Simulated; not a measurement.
V₂NTe₂:
```xyz
5
Lattice="3.2591 0.0000 0.0000 -1.6296 2.8225 0.0000 0.0000 0.0000 38.0000" Properties=species:S:1:pos:R:3 pbc="T T F"
Te     0.0000     1.8817    16.0653
V      1.6296     0.9408    18.0762
N      0.0000     0.0000    19.0000
V      0.0000     1.8817    19.9238
Te     1.6296     0.9408    21.9347
```
The layer is periodic in x and y and isolated along z.

Relaxed with PBE.

### Question
All from PBE in a plane-wave PAW code, unless another level is named. Give the dynamical stability at Γ.

### Answer
no clearly imaginary mode.

### Question
Predict the highest zone-centre frequency.

### Answer
495 cm⁻¹.

Space group P-3m1 (M2XT2 MXene (fcc sites)-type). The layer was typed in or built on a layer type; whether it exists free-standing was not checked. The cell was relaxed with PBE under the symmetry of its start. The workflow began spin-polarised and lost its moments. As this level gives no gap, phonon frequencies hold no LO–TO term and depend on the k-mesh and smearing (Fermi–Dirac, 0.1 eV here). Spin–orbit coupling is left out wherever it is not named.

Potentials: the later of the program's two PAW sets.
